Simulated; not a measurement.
SiC: a form to analyse

Input:

```cif
data_C3Si3
_chemical_formula_sum 'Si3 C3'
_space_group_name_H-M_alt 'P 1'
_space_group_IT_number 1
_cell_length_a 3.08493
_cell_length_b 3.08493
_cell_length_c 7.06170
_cell_angle_alpha 90.000
_cell_angle_beta 90.000
_cell_angle_gamma 120.000
loop_
_space_group_symop_operation_xyz
  'x, y, z'
loop_
_atom_site_label
_atom_site_type_symbol
_atom_site_fract_x
_atom_site_fract_y
_atom_site_fract_z
_atom_site_occupancy
Si1 Si 0.50000 0.00000 0.50000 1
Si2 Si 0.00000 0.50000 0.16667 1
Si3 Si 0.50000 0.50000 0.83333 1
C1 C 0.50000 0.00000 0.00000 1
C2 C 0.00000 0.50000 0.66667 1
C3 C 0.50000 0.50000 0.33333 1
```

**Question.** Find the space group, the conventional cell and the occupied Wyckoff positions.

**Answer.** Hexagonal, point group 622, Pearson symbol hP6; the primitive cell holds 6 atoms. Sites, in one of the equivalent choices of origin:

Space group P6₂22 (No. 180); a = 3.085 Å, b = 3.085 Å, c = 7.062 Å, α = 90.00°, β = 90.00°, γ = 120.00°

| atom | site | symmetry | x | y | z |
|---|---|---|---|---|---|
| Si | 3d | 222 | 0.5000 | 0.0000 | 0.5000 |
| C | 3c | 222 | 0.5000 | 0.0000 | 0.0000 |

Relaxed structure: PBE, not spin-polarised, no dispersion term. This is a model phase: the elements were set into a structure type, and it need not exist. Worked out with spglib and pymatgen to 0.01 Å.
